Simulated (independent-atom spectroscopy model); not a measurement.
## Electron backscattering and penetration of V₂CoO₄

Material: V₂CoO₄, density 4.771 g/cm³ (from a DFT-relaxed cell). Monte Carlo simulation with 6000 electron tracks, free-atom Dirac elastic cross sections and the Joy-Luo stopping power; no straggling, secondaries or channelling.

Input settings:

```yaml
task: "sem"
elements: ["V", "Co", "O"]
counts: [2, 1, 4]
density: 4.771   # g/cm^3
beam_energy: [7, 10, 20]   # keV
tilt: 60   # deg
```

Beam tilt 60° from the normal.

```tsv
beam (keV)	backscatter coefficient	mean exit energy / beam energy	depth holding 99 % of tracks (nm)	median deposition depth (nm)	radius holding 90 % of exits (nm)
7	0.42	0.73	280	74	200
10	0.43	0.73	510	140	360
20	0.45	0.74	1700	450	1200
```

Run: 1.0 s of CPU time on 1 thread of Intel(R) Xeon(R) Processor @ 2.60GHz (shared host), peak memory 0.87 GiB.
